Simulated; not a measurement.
Method: DFT PBE, scalar-relativistic, plane waves, PAW. Settings: cutoff 420 eV, Γ-centred meshes no coarser than 0.19 Å⁻¹ for metals and 0.3 Å⁻¹ for insulators (2π included), Gaussian smearing.

These are static lattice energies at zero pressure. The comparison covers the computed candidates alone. For metals, differences of a few meV/atom aren't resolved. No run is spin-polarised.

6 distinct structures were compared, and only named types are asked about.

(1) Which is lower for Na3Cl, the A15 or the Cu3Au (L1_2) structure, and by how much?

(2) Which is lower for Na3Cl, the anti-BiF3 (D0_3) or the Cu3Au (L1_2) structure, and by how much?

(3) Which is lower for Na3Cl, the A15 or the anti-ReO3 structure, and by how much?

Results:

(1) The Cu3Au (L1_2) structure, by 153 meV/atom. It takes 28.9 Å³/atom against 31.4.

(2) The Cu3Au (L1_2) structure, by 136 meV/atom. It takes 28.9 Å³/atom against 31.2.

(3) The anti-ReO3 structure, by 138 meV/atom. It takes 43.1 Å³/atom against 31.4.

Wall-clock times, where recorded: PBE relaxation (2 atoms), 20 s; PBE cell relaxation (7 runs, 4 to 8 atoms), 21 s to 2.8 min each. They ran on one thread of Intel Xeon Platinum 8488C (Sapphire Rapids), where recorded. This isn't a like-for-like benchmark. Some hosts were shared, and the program was a development build.
